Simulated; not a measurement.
RaGa₃ in the TiAl3-type structure

Computed with an electronic-structure code (plane waves, PAW, 600 eV cutoff): PBE, scalar-relativistic, no spin polarisation, 10×10×10 k-mesh, Gaussian smearing of 0.05 eV. The datasets are the program's generated set soft_2.

```
CELL_PARAMETERS angstrom
-2.68720 2.68720 3.78983
2.68720 -2.68720 3.78983
2.68720 2.68720 -3.78983
ATOMIC_POSITIONS crystal
Ra 0.00000 0.00000 0.00000
Ga 0.50000 0.50000 0.00000
Ga 0.75000 0.25000 0.50000
Ga 0.25000 0.75000 0.50000
```

The start was a prototype's sites filled with these elements, not a measured cell.

```
Space group                                           : I4/mmm (No. 139)
Volume                                                : 27.37 Å³/atom
Band gap                                              : zero (metallic)
Formation energy from the elements (0 K, uncorrected) : -0.05 eV/atom
Pressure derivative B0′                               : 4.5
```

(1) Fill in the bulk modulus (Birch–Murnaghan) (PBE).

(2) Estimate the density of states at the Fermi level at this level of theory (PBE).

(3) What does PBE give for the Bader charges?

Answers:

(1) 30 GPa.

(2) 0.49 states/(eV·atom).

(3) Ra 1.03; Ga -0.29, -0.37 e.

With 59 valence electrons in the calculation's cell and no magnetic order, the bands, two electrons each, can't all be full or empty: band theory demands a metal.

No spin–orbit coupling, a notable omission for heavy elements.

Wall-clock times with 4 atoms in the input, where recorded: PBE fixed-volume relaxation (7 runs), 1.9 to 2.2 min each; PBE single point, 3.9 min. They ran on 2 threads (processor not recorded). This isn't a like-for-like benchmark. The program was a development build.
